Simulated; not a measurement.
# PbTe: energy against volume and a worked fit

```cif
data_structure
_symmetry_space_group_name_H-M 'Fm-3m'
_symmetry_Int_Tables_number 225
_cell_length_a 6.4620
_cell_length_b 6.4620
_cell_length_c 6.4620
_cell_angle_alpha 90.000
_cell_angle_beta 90.000
_cell_angle_gamma 90.000
_cell_volume 269.84
loop_
_atom_site_label
_atom_site_type_symbol
_atom_site_symmetry_multiplicity
_atom_site_Wyckoff_symbol
_atom_site_fract_x
_atom_site_fract_y
_atom_site_fract_z
_atom_site_occupancy
Pb1 Pb 4 a 0.00000 0.00000 0.00000 1
Te1 Te 4 b 0.50000 0.00000 0.00000 1
```

The cell was scaled at fixed shape and fractions and run with an electronic-structure code, all-electron LAPW, scalar-relativistic; r2SCAN, k mesh 7 × 7 × 7 on the cell of 2 atoms, gaussian occupations of 0.05 eV, collinear spin, ferromagnetic start, no spin-orbit coupling. Energies are those that the program minimises, any entropy of the smearing included. The moments vanished.

```tsv
V (Å³/atom)	energy over the lowest row (meV/atom)
31.7058	45.17
32.3804	26.92
33.0550	13.77
33.7296	?
34.4042	0.75
35.0788	0.00
35.7533	2.58
```

Question: Fit the third-order Birch-Murnaghan form, give V0, B0 and B′, and predict the energy left open.

Answer: With y = (V0/V)^(2/3), E = E0 + (9 V0 B0/16) [(y - 1)³ B′ + (y - 1)² (6 - 4y)]. Least squares through the rows shown give V0 = 34.8843 Å³/atom, E0 = -0.14 meV, B0 = 42.13 GPa (1 eV/Å³ = 160.218 GPa) and B′ = 4.47, with a largest miss of 0.01 meV. At V = 33.7296 the form with these constants gives 5.20 meV; the run gave 5.20 meV an atom.

The r2SCAN equation of state behind this (2 atoms in its input) took 4.3 min (wall time) on one thread of Arm Neoverse V1. The host was shared, and the program was a development build.
